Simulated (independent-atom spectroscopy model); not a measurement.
**Simulated characterisation of MgV₆O₁₅**

Density 3.344 g/cm³ (from a DFT-relaxed cell); formula mass 570 g/mol; mass fractions Mg 4.3 %, V 53.6 %, O 42.1 %.

**Electron-excited X-ray lines.** Line intensities are computed for a thin foil, without absorption or detector efficiency. Only a fixed set of main lines is modelled (Kα, Kβ; from Sc Lℓ, Lη, Lα, Lβ1-4,6,15, Lγ1-3; from Gd Mα and Mβ, which are rough), and Siegbahn partners within 80 eV are merged at their weighted mean. Lines under 0.5 % are left out.

Conditions: 200 keV beam, spectrum up to 40 keV.

```tsv
energy (keV)	assignment	relative intensity
0.446	V Lℓ	7.6
0.454	V Lη	2.5
0.511	V Lα1,2	30.4
0.518	V Lβ1	10.6
0.525	O Kα1,2	100.0
0.590	V Lβ3,4	2.7
1.254	Mg Kα1,2	10.0
4.950	V Kα1,2	80.9
5.427	V Kβ1,3	10.7
```

**Photoelectron survey.** Peak areas are calculated for a homogeneous solid (computed cross sections, dipole angular factors, TPP-2M paths, tabulated binding energies of the elements, no chemical shifts). The TPP-2M gap parameter is set to 0, which shortens the paths if the solid is an insulator. Listed are full shells bound by more than 14 eV, with kinetic energy above 150 eV and area above 1 % of the strongest (a doublet is listed only if both partners pass the cuts on binding and kinetic energy, and then whole if its stronger partner passes 1 %); Auger lines and the 2s levels of N, O and F are left out, and shallow levels are bands in real solids.

Conditions: photon energy 1486.7 eV, 54.7° between source and analyser.

Peaks as binding energy (eV) (assignment, relative intensity): 37.2 (V 3p, 18.7), 49.3 (Mg 2p, 1.0), 66.3 (V 3s, 10.0), 88.6 (Mg 2s, 1.8), 512.1 (V 2p3/2, 86.5), 519.8 (V 2p1/2, 44.4), 532.0 (O 1s, 100.0), 626.7 (V 2s, 45.8), 1303.0 (Mg 1s, 8.8).
